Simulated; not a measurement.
The calculation used an electronic-structure code, DFT PBE, scalar-relativistic, plane waves, PAW. Settings of the last relaxation (2-atom cell): 420 eV, 6×6×6 k points, Gaussian smearing of 0.02 eV, no spin polarisation.

Formation energies are uncorrected and refer to the elements' standard structures at the same level. The references include crystalline Br.

**Question.** Find a candidate cubic wide-gap insulator made of Br and K, with a gap near 4.3 eV, a formation energy near −1.77 eV/atom and about 38 Å³ per atom, in a cell of 2 atoms. Its symmetry should be Fm-3m (No. 225).

**Answer.** KBr, space group Fm-3m (No. 225). K has 6 Br at 3.35 Å; Br has 6 K at 3.35 Å.

```
CELL_PARAMETERS angstrom
0.00000 3.35272 3.35272
3.35272 0.00000 3.35272
3.35272 3.35272 0.00000
ATOMIC_POSITIONS crystal
K 0.00000 0.00000 0.00000
Br 0.50000 0.50000 0.50000
```

The volume per atom is 37.69 Å³ and the density is 2.62 g/cm³. The formation energy is −1.769 eV/atom. The gap on the 6×6×6 mesh of the 2-atom cell is 4.31 eV.

The cell was reached from a generator's guess, though it ends in a space group that the part of the Crystallography Open Database at hand lists for this formula. The answer needn't be unique; the calculation gave this one.

Kohn–Sham gaps at this level usually fall short of measured ones. The reference form of Br is held partly by dispersion forces, which this level lacks. A later test with randomly moved atoms came back to the same energy, though modes that don't fit the test's cell weren't probed.

Of two of the runs behind this (PBE cell relaxation; inputs of 2 atoms), the shorter took 2.5 s of wall time and the longer 4.4 s, on one thread of Intel Xeon 6975P-C (Granite Rapids). Launch command: `dft run input.yaml --threads 1 --pin off --max-ram 2560MiB --backend cpu --events-out ev --progress --plain --runs-dir out`. The hosts were shared, and the program was a development build.
